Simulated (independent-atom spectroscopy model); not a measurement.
# X-ray reflectivity of Fe / TiN / CuO / Si

Calculated: specular X-ray reflectivity by Parratt recursion with Névot-Croce roughness and Henke factors; no beam divergence or background; θ is the grazing angle of incidence, not 2θ. Photon energy 6930.3 eV; layers from the top.

```
layer  density (g/cm³)  thickness (nm)  roughness of its top (nm)
   Fe             7.08            14.9                       0.12
  TiN             5.11            5.19                       0.59
  CuO             5.67            48.8                       0.57
   Si             2.33       substrate                       0.97
```

| θ (°) | log₁₀ R |
| --- | --- |
| 0.07 | 0.00 |
| 0.09 | 0.00 |
| 0.11 | -0.01 |
| 0.13 | -0.01 |
| 0.15 | -0.01 |
| 0.17 | -0.01 |
| 0.19 | -0.01 |
| 0.21 | -0.01 |
| 0.23 | -0.01 |
| 0.25 | -0.02 |
| 0.27 | -0.02 |
| 0.29 | -0.02 |
| 0.31 | -0.02 |
| 0.33 | -0.03 |
| 0.35 | -0.04 |
| 0.37 | -0.06 |
| 0.39 | -0.19 |
| 0.41 | -0.37 |
| 0.43 | -0.37 |
| 0.45 | -0.73 |
| 0.47 | -0.74 |
| 0.49 | -1.49 |
| 0.51 | -1.22 |
| 0.53 | -1.94 |
| 0.55 | -1.45 |
| 0.57 | -1.44 |
| 0.59 | -1.76 |
| 0.61 | -1.38 |
| 0.63 | -1.51 |
| 0.65 | -1.88 |
| 0.67 | -1.64 |
| 0.69 | -1.78 |
| 0.71 | -2.36 |
| 0.73 | -2.07 |
| 0.75 | -2.12 |
| 0.77 | -2.70 |
| 0.79 | -2.28 |
| 0.81 | -2.18 |
| 0.83 | -2.57 |
| 0.85 | -2.39 |
| 0.87 | -2.20 |
| 0.89 | -2.44 |
| 0.91 | -2.62 |
| 0.93 | -2.36 |
| 0.95 | -2.45 |
| 0.97 | -2.80 |
| 0.99 | -2.64 |
| 1.01 | -2.55 |
| 1.03 | -2.85 |
| 1.05 | -2.97 |

The reflectivity stays below one half from 0.41° on. Away from its ends the grid shows 9 minima deeper than 0.02 in log₁₀ R, and log₁₀ R is -3.0 at 1.05°. Above the critical angle this step would barely resolve the fastest fringes.
